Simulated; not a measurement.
# Screening candidate structures of Ca3PbO

Method: DFT PBE, scalar-relativistic, plane waves, PAW. The screen uses 420 eV, coarse Γ-centred meshes (up to 0.6 Å⁻¹ on the start cell), Gaussian smearing of 0.2 eV, tolerances of 0.08 eV/Å and 0.8 GPa and 16 steps at most, with the symmetry of each start kept. No spin polarisation. Energies are free energies per atom, good to about 0.1 eV/atom between metallic cells, end volumes are rough, and groups of ends are read at 0.1 Å.

The candidates are structure types from databases with the species swapped and random cells on Wyckoff sites, with guessed sizes.

```tsv
#	made from	sites	V start (Å³/atom)
1	KNbO3 cell (P4mm)	Ca 2c, 1a; Pb 1a; O 1b	18.7
2	random sites (C2/m)	Ca 2a, 4h; Pb 2c; O 2b	25.1
3	random sites (P4mm)	Ca 2c, 1b; Pb 1b; O 1b	22.8
4	random sites (C2/m)	Ca 2d, 4f; Pb 2b; O 2a	24.3
5	random sites (P4/nmm)	Ca 4d, 2a; Pb 2c; O 2c	23.8
6	random sites (I4/mmm)	Ca 8f, 4c; Pb 4e; O 4d	25.1
7	SbOF3 cell (Immm)	Ca 4i, 2d; Pb 2a; O 2b	21.6
8	EuVO3 cell (Pm-3m)	Ca 3d; Pb 1a; O 1b	18.2
9	NdGa3Au cell (I4mm)	Ca 4b, 2a; Pb 2a; O 2a	21.5
10	random sites (R-3m)	Ca 9e, 9d; Pb 6c; O 3b, 3a	25.2
11	CsAgBr3 cell (Pm)	Ca 1a, 1b, 1b; Pb 1b; O 1a	21.2
12	random sites (P6_3/mmc)	Ca 4f, 2d; Pb 2b; O 2a	27.2
13	random sites (P6mm)	Ca 3c; Pb 1a; O 1a	21.9
14	random sites (Cmcm)	Ca 8e, 4b; Pb 4c; O 4c	27.4
15	random sites (P6/mmm)	Ca 3f; Pb 1b; O 1a	25.4
16	Ti3InN cell (Pm-3m)	Ca 3c; Pb 1a; O 1b	21.0
17	Ag3SI cell (R3)	Ca 9b; Pb 3a; O 3a	19.9
18	TlCdF3 cell (P1)	Ca 1a, 1a, 1a; Pb 1a; O 1a	21.3
19	FeBiO3 cell (R-3m)	Ca 9e; Pb 3a; O 3b	19.9
20	random sites (R3m)	Ca 9b; Pb 3a; O 3a	27.3
21	random sites (Cmmm)	Ca 4e, 2d, 2b, 2a, 2c; Pb 4f; O 4j	27.7
22	random sites (P4/nmm)	Ca 4e, 2a; Pb 2b; O 2c	27.6
23	random sites (R-3m)	Ca 9d; Pb 3a; O 3b	23.9
```

Question: What does the screen give?

Answer: The lowest end has space group Pm-3m (No. 221) and 23.1 Å³/atom; candidates 16, 17 and 19 all fall into it. The lowest start before relaxing, candidate 16, is one of them.

| # | E start (eV/atom) | E end (eV/atom) | end group | V end (Å³/atom) | finished | same end as |
| --- | --- | --- | --- | --- | --- | --- |
| 16 | 0.04 | 0.00 | Pm-3m | 23.1 | yes | - |
| 19 | 0.09 | 0.00 | Pm-3m | 23.0 | yes | 16 |
| 17 | 3.24 | 0.00 | Pm-3m | 23.0 | yes | 16 |
| 20 | 1.67 | 0.24 | R3m | 28.7 | stopped early | - |
| 18 | 3.31 | 0.56 | R3m | 45.5 | yes | - |
| 6 | 0.84 | 0.64 | I4/mmm | 31.0 | yes | - |
| 3 | 6.42 | 0.74 | P4mm | 35.1 | stopped early | - |
| 11 | 3.45 | 0.83 | Pm | 29.7 | stopped early | - |
| 14 | 1.41 | 0.94 | Cmcm | 34.0 | yes | - |
| 2 | 2.00 | 0.96 | Cmmm | 31.2 | yes | - |
| 1 | 4.63 | 1.08 | P4mm | 35.3 | stopped early | - |
| 21 | 1.67 | 1.08 | Pmmm | 34.3 | yes | - |
| 12 | 1.39 | 1.11 | P6_3/mmc | 27.7 | yes | - |
| 22 | 1.86 | 1.16 | P4/mmm | 41.0 | yes | - |
| 4 | 2.64 | 1.18 | C2/m | 39.4 | stopped early | - |
| 9 | 3.06 | 1.26 | I4mm | 33.1 | stopped early | - |
| 10 | 2.78 | 1.39 | R-3m | 33.3 | yes | - |
| 13 | 2.51 | 1.47 | P6/mmm | 33.6 | yes | - |
| 15 | 1.63 | 1.48 | P6/mmm | 32.9 | yes | 13 |
| 7 | 3.98 | 1.56 | Immm | 36.5 | yes | - |
| 5 | 2.39 | 1.58 | P4/mmm | 34.8 | yes | - |
| 8 | 4.73 | 1.60 | Pm-3m | 40.8 | yes | - |
| 23 | 2.18 | 1.64 | R-3m | 35.0 | yes | - |

Energies count from the lowest end; groups are read at 0.1 Å. Cells stopped early, at the step cap or the time limit, are upper bounds. Ends are matched loosely, so a merged end can be a slightly distorted copy, and ends listed apart can be strained forms of one structure.

These runs have no spin–orbit coupling, which can matter for Pb. The runs shown took about 66 CPU minutes on Arm Neoverse N1, a shared host. Some candidate types were left out of the draw beforehand, so a known form may be missing.
